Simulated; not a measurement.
Given:

Starting cell, MoP (WC type, space group P-6m2):

```xyz
4
Lattice="6.4816 0.0000 0.0000 -1.6204 2.8066 0.0000 0.0000 0.0000 3.1954" Properties=species:S:1:pos:R:3 pbc="T T T"
Mo     6.4816     0.0000     0.0000
Mo     1.6204     2.8066     0.0000
P      1.6204     0.9355     1.5977
P      4.8612     0.9355     1.5977
```

The atoms are displaced by Q × the pattern below (from a DFPT mode at M = (0.5, 0.0, 0.0), largest move 1; Q in Å), at fixed cell. (q is in reciprocal vectors of the primitive cell; the cell shown is doubled to hold the pattern.)

| atom | x | y | z |
|---|---|---|---|
| Mo1 | 0.486 | -0.842 | 0.000 |
| Mo2 | -0.486 | 0.842 | 0.000 |
| P3 | -0.500 | 0.866 | 0.000 |
| P4 | 0.500 | -0.866 | 0.000 |

Method: PBE (plane waves to 420 eV, PAW, scalar-relativistic). k mesh 8×16×15 (Γ-centred), Fermi-Dirac smearing 0.05 eV. The energy includes the smearing's −TS. With partly filled bands, energies and forces of such displacements shift with the k mesh and the smearing. MoP is run without spin polarisation. MoP was relaxed with its symmetry unable to fall. ΔE is measured from the undisplaced structure.

The scan covers Q from -0.100 to 0.100 Å in 13 points.

Question: Which space group does the distorted structure have?

Answer: Pmc2_1 (No. 26), lowered from P-6m2.

Question: Is this a single well or a double well?

Answer: A single well with its minimum at or next to zero displacement.

Question: What is the energy change at Q = 0.100 Å?

Answer: 68 meV/cell.

Question: What harmonic wavenumber does the curvature at Q = 0 give?

Answer: 123 cm⁻¹.

(For displaced atoms, the force is minus the slope of the energy, and its curvature is a force constant, which sets phonon frequencies.)
